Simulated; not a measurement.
A run. Input:

Input:
```yaml
crystal:
  lattice:
    - [3.3808316967, 0.0, 0.0]
    - [-1.6904158484, 2.9278861353, 0.0]
    - [0.0, 0.0, 11.7462149782]
  atoms:
    - { symbol: Hf, position: [0.6666666667, 0.3333333333, 0.9000096701] }
    - { symbol: Hf, position: [0.3333333333, 0.6666666667, 0.0999903299] }
    - { symbol: Hf, position: [0.3333333333, 0.6666666667, 0.4000096701] }
    - { symbol: Hf, position: [0.6666666667, 0.3333333333, 0.5999903299] }
    - { symbol: S, position: [0.0, 0.0, 0.75] }
    - { symbol: S, position: [0.0, 0.0, 0.25] }
kpoints:
  mp_grid: { grid: [14, 14, 4] }
hamiltonian:
  xc: r2scan
  pseudopotentials: { paw: { folder: ./paw }, kind: paw }
scf:
  occupations: { method: gaussian, width: 0.05 }
relax:
  f_tol: 0.01
  max_steps: 60
  cell: { stress_tol: 0.015 }
output: { eigenvalues: true }
```

Output (shortened):

```
Pseudopotential: Hf, paw, valence charge 26
Pseudopotential: S, paw, valence charge 6
Functional definition: r2SCAN
Crystal: 6 atoms, lattice volume = 116.272 Å³
Basis set: ecut = 500 eV, 2935 PW (Γ), exchange–correlation on 100×100×360 points (64 copies of the dense FFT grid, shifted against one another)
Bands: 70, of which v1, the nominal top of the filled ones, is band 58 counted from 1 (57 counted from 0)
Symmetry: 24 space group operations
Space group: P63/mmc (ITA 194), of the structure as read, at distance tolerance 4.9e-5 Å
k-points: 72 of 784
SCF 1 converged in 11 iterations: F = -64753.809169 eV  dr2 = 4.17e-8
relax step   1: F+E_penalty+E_count = -64753.80916921 eV  Δ(F+E_penalty+E_count) = +0.000e0 eV  max|allowed force component| = 7.103e-2 eV/Å  Δτ_max = 0.0000 Å  P = -0.007 GPa  Ω = 116.272 Å³  (11 SCF iters, dr2 threshold 1.00e-7 eV, accepted)
Crystal: 6 atoms, lattice volume = 117.428 Å³
Basis set: ecut = 500 eV, 2995 PW (Γ), exchange–correlation on 100×100×360 points (64 copies of the dense FFT grid, shifted against one another)
SCF 2 converged in 9 iterations: F = -64753.795059 eV  dr2 = 4.93e-8
relax step   2: F+E_penalty+E_count = -64753.79505925 eV  Δ(F+E_penalty+E_count) = +1.411e-2 eV  max|allowed force component| = 2.373e-1 eV/Å  Δτ_max = 0.0215 Å  P = -1.428 GPa  Ω = 117.428 Å³  energy of the carried Pulay correction = -1.428e-4 eV  (9 SCF …
Crystal: 6 atoms, lattice volume = 115.535 Å³
Basis set: ecut = 500 eV, 2923 PW (Γ), exchange–correlation on 100×100×360 points (64 copies of the dense FFT grid, shifted against one another)
the search or the solves at the SCF's close seem to have found levels that the self-consistency loop had missed (the run counts 1) …
SCF 3 converged in 13 iterations: F = -64753.806955 eV  dr2 = 3.55e-13
relax step   3: F+E_penalty+E_count = -64753.80695526 eV  Δ(F+E_penalty+E_count) = +2.214e-3 eV  max|allowed force component| = 8.449e-2 eV/Å  Δτ_max = 0.0102 Å  P = +0.893 GPa  Ω = 115.535 Å³  energy of the carried Pulay correction = +9.174e-5 eV  (13 SCF …
Crystal: 6 atoms, lattice volume = 116.326 Å³
SCF 4 converged in 12 iterations: F = -64753.809773 eV  dr2 = 2.59e-12
relax step   4: F+E_penalty+E_count = -64753.80977339 eV  Δ(F+E_penalty+E_count) = -6.042e-4 eV  max|allowed force component| = 3.352e-3 eV/Å  Δτ_max = 0.0051 Å  P = -0.053 GPa  Ω = 116.326 Å³  energy of the carried Pulay correction = -6.711e-6 eV  (12 SCF iters, accepted)
Crystal: 6 atoms, lattice volume = 116.295 Å³
SCF 5 converged in 5 iterations: F = -64753.809818 eV  dr2 = 2.16e-8
relax step   5: F+E_penalty+E_count = -64753.80981839 eV  Δ(F+E_penalty+E_count) = -4.500e-5 eV  max|allowed force component| = 9.480e-4 eV/Å  Δτ_max = 0.0003 Å  P = -0.023 GPa  Ω = 116.295 Å³  energy of the carried Pulay correction = -2.798e-6 eV  (5 SCF …
Crystal: 6 atoms, lattice volume = 116.268 Å³
SCF 6 converged in 6 iterations: F = -64753.809835 eV  dr2 = 1.67e-9
relax step   6: F+E_penalty+E_count = -64753.80983461 eV  Δ(F+E_penalty+E_count) = -1.622e-5 eV  max|allowed force component| = 1.500e-4 eV/Å  Δτ_max = 0.0002 Å  P = +0.001 GPa  Ω = 116.268 Å³  energy of the carried Pulay correction = +5.196e-7 eV  (6 SCF …
Crystal: 6 atoms, lattice volume = 116.268 Å³
SCF 7 converged in 7 iterations: F = -64753.809834 eV  dr2 = 6.57e-13
relax step   7: F+E_penalty+E_count = -64753.80983391 eV  Δ(F+E_penalty+E_count) = +6.969e-7 eV  max|allowed force component| = 1.824e-4 eV/Å  Δτ_max = 0.0000 Å  P = +0.001 GPa  Ω = 116.268 Å³  stress off target by 1.97e-3 GPa  SCF on the basis re-selected at …
SCF converged after 7 iterations
Stability not checked: this state was not tested for a lower state beside it, because too few of the mixer's solves of this state at the end of the SCF gave a …
Free energy (F): -64753.809834 eV
Harris-Foulkes:  -64753.809834 eV  (|F-HF|=3.64e-11)
Internal energy: -64753.807112 eV  (E = F + TS)
E sigma→0 (E₀):  -64753.808473 eV
Entropy (-TS):   -0.002722 eV (-0.454 meV/atom)
Fermi energy:    17.139441 eV
--- Per-component energies (eV) ---
  E_band       = -162.966224
  E_kinetic    = 1846.680122
  E_local      = -27330.978186  (includes V_loc(G=0)·N_el)
  E_nonlocal   = 290.908770
  E_hartree    = 13270.109255
  E_xc         = -1177.467714
  E_vxc        = -1302.285215  (∫ρ·V_xc dr)
  E_paw        = -32115.289003  (= ΣΔE_a)
  E_vpaw       = -271.520147  (= ΣTr[D̂ρ^β])
  E_aug_tail   = 0.000338  (compensation charges beyond the density's cutoff)
  E_vtau       = 64.009620  (kinetic-family band-sum trace: ∫τ·v_τ [+ j·A + Jᵃ·Aᵃ] dr)
  E_ewald      = -19538.837377
  E_core_change = 1.066683  (= ΣΔE_core)
  E_smearing   = -0.002722  (= −TS)
  E_closure    = 0.000000  (closes the sum)
  Σ components = -64753.809834   (vs F -64753.809834, Δ=0.00e0)
--- Forces (eV/Å), atoms counted from 1 ---
  atom   1  Hf     0.00000000     0.00000000    -0.00018242
  atom   2  Hf     0.00000000     0.00000000     0.00018242
  atom   3  Hf     0.00000000     0.00000000    -0.00018242
  atom   4  Hf     0.00000000     0.00000000     0.00018242
  atom   5  S      0.00000000     0.00000000     0.00000000
  atom   6  S      0.00000000     0.00000000     0.00000000
  max |Σ_I F_I| component: 2.31e-18 eV/Å
--- Stress (GPa, compression-positive) ---
        0.000249       0.000000       0.000000
        0.000000       0.000249       0.000000
        0.000000       0.000000       0.001967
  P = ⅓ Tr σ = 0.0008 GPa (0.008 kbar)
--- Band table (eV; the first three rows and the last of 72) ---
  k-point 0: bands = ["-47.1247", "-47.1217", "-47.0759", "-47.0728", "-15.4711", "-15.3537", "-15.0103", "-14.9402", "-14.9402", "-14.9308", "-14.9308", "-14.8819", "-14.8394", "-14.8394", "-14.8298", "-14.8298", "0.7612", "0.8795", "4.4750", "4.4809", …
  k-point 1: bands = ["-47.1243", "-47.1221", "-47.0754", "-47.0732", "-15.4572", "-15.3758", "-14.9867", "-14.9389", "-14.9389", "-14.9323", "-14.9323", "-14.8974", "-14.8379", "-14.8379", "-14.8311", "-14.8311", "0.7781", "0.8618", "4.4761", "4.4823", …
  k-point 2: bands = ["-47.1232", "-47.1232", "-47.0743", "-47.0743", "-15.4203", "-15.4203", "-14.9382", "-14.9382", "-14.9357", "-14.9357", "-14.9357", "-14.9357", "-14.8343", "-14.8343", "-14.8343", "-14.8343", "0.8195", "0.8195", "4.4795", "4.4795", …
  k-point 71: bands = ["-47.0808", "-47.0808", "-47.0759", "-47.0759", "-15.3057", "-15.3057", "-15.2760", "-15.2760", "-15.2212", "-15.2212", "-15.0391", "-15.0391", "-14.9709", "-14.9709", "-14.9262", "-14.9262", "2.0491", "2.0491", "4.4905", "4.4905", …
--- Relaxed structure (6 steps of the walk, 4 accepted, 1 SCFs on fresh bases) ---
  F+E_penalty+E_count = -64753.80983391 eV   max|allowed force component| = 1.824e-4 eV/Å   (the final SCF, on the basis selected at the relaxed cell)
  cell:  # Å, volume = 116.2680 Å³
    - [3.3816662916070266, 2.8874654163157503e-11, 0.0]
    - [-1.6908331458285195, 2.928608915638763, 0.0]
    - [0.0, 0.0, 11.73999512792714]
  atoms:
    - { symbol: Hf, position: [0.6666666666666666, 0.33333333333333326, 0.8996121636867229] }
    - { symbol: Hf, position: [0.33333333333333326, 0.6666666666666666, 0.10038783631327693] }
    - { symbol: Hf, position: [0.33333333333333326, 0.6666666666666666, 0.3996121636867229] }
    - { symbol: Hf, position: [0.6666666666666666, 0.33333333333333326, 0.6003878363132769] }
    - { symbol: S, position: [0.0, 0.0, 0.7499999999999998] }
    - { symbol: S, position: [0.0, 0.0, 0.24999999999999997] }
```

Cost: roughly 7 core-minutes on shared cores.

Space group P6_3/mmc. The workflow started from a Materials Project entry (that database holds measured and hypothetical structures alike); the Crystallography Open Database copy checked does not list it. Its standing as an ambient phase is unchecked. The r²SCAN relaxation kept the symmetry of its start; whether a distortion lowers the energy is not shown. No spin polarisation was allowed. Scalar-relativistic: spin–orbit coupling is off unless named, which matters more the heavier the elements.

Potentials: the earlier of the program's two PAW sets. The files were generated under PBE; for other functionals the program regenerates the frozen cores, and for LDA and PBEsol the local potential too.

The program is a plane-wave DFT code.
